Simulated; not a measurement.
The relaxed structure here is a generated cell of PtSe2: the first start was made by a random draw of sites in a space group, and the end was not matched to a known phase here, so it may be hypothetical. Known forms of PtSe2 include space group No. 164.

The end point of a relaxation of PtSe2. Space group P2/c (No. 13). Level of theory: PBEsol (plane waves to 420 eV, PAW, scalar-relativistic).

```cif
data_Pt2Se4
_chemical_formula_sum 'Pt2 Se4'
_space_group_name_H-M_alt 'P2/c'
_space_group_IT_number 13
_space_group_name_Hall '-P 2yc'
_cell_length_a 3.87670
_cell_length_b 3.65159
_cell_length_c 8.98383
_cell_angle_alpha 90.000
_cell_angle_beta 105.649
_cell_angle_gamma 90.000
loop_
_atom_site_label
_atom_site_type_symbol
_atom_site_symmetry_multiplicity
_atom_site_Wyckoff_symbol
_atom_site_fract_x
_atom_site_fract_y
_atom_site_fract_z
_atom_site_occupancy
Pt1 Pt 2 b 0.50000 0.50000 0.50000 1
Se1 Se 2 a 0.00000 0.00000 0.00000 1
Se2 Se 2 f 0.50000 0.21717 0.75000 1
```

```yaml
volume_per_atom: 20.41 Å³
band_gap: zero (metallic)
Density of states at the Fermi level: about 0.48 states/eV/atom (0.05 eV Fermi–Dirac broadening, 13×13×6 k-mesh)
shortest_distances: Pt–Se 2.47 Å; Se–Se 2.66 Å
k-mesh: 13×13×6
```

Band energies at high-symmetry points (eV from the Fermi level; labels of this space group; no spin-orbit coupling), from −5 eV up to 5.0 eV:

```tsv
point	energies
Γ	-4.37 -4.25 -3.46 -3.43 -3.11 -2.96 -2.93 -2.92 -2.85 -2.80 -2.61 -2.53 -2.12 -2.09 -1.73 -1.20 -0.79 -0.12 0.11 2.40 3.26
Z	-3.80 -3.65 -3.08 -2.76 -2.75 -2.40 -2.20 -2.15 -1.75 -1.51 -0.42 1.40 1.55 2.34 2.45 3.89 3.97 4.65 4.65
D	-4.96 -4.96 -2.98 -2.98 -2.20 -2.20 -1.74 -1.74 -1.37 -1.37 0.30 0.30 1.82 1.82 2.62 2.62 4.56 4.56
B	-4.38 -4.38 -3.52 -3.52 -3.24 -3.24 -2.92 -2.92 -2.68 -2.68 -2.32 -2.32 -2.23 -2.23 -1.23 -1.23 -0.76 -0.76 1.42 1.42 3.83 3.83
A	-4.76 -4.76 -2.70 -2.70 -2.52 -2.52 -1.73 -1.73 -1.08 -1.08 0.75 0.75 1.95 1.95 2.50 2.50 4.89 4.89
E	-4.93 -4.93 -3.57 -3.57 -3.45 -3.45 -3.04 -3.04 -2.23 -2.23 -1.94 -1.94 -1.64 -1.64 -1.03 -1.03 0.98 0.98 3.61 3.61
C2	-4.35 -4.26 -4.10 -3.14 -3.06 -3.00 -2.59 -2.22 -2.14 -1.92 -1.84 -1.67 -1.60 -0.98 -0.71 -0.43 2.46 2.72 3.51
Y2	-4.86 -4.24 -3.88 -2.88 -2.77 -2.55 -2.48 -2.48 -2.33 -1.58 -1.05 -0.12 1.39 1.69 2.25 2.42 4.38 4.56 4.85
```

No spin polarisation in the result.

It was reached from a disturbed copy of a P4/mmm (No. 123) cell, against which it lies -0.10 eV/atom.
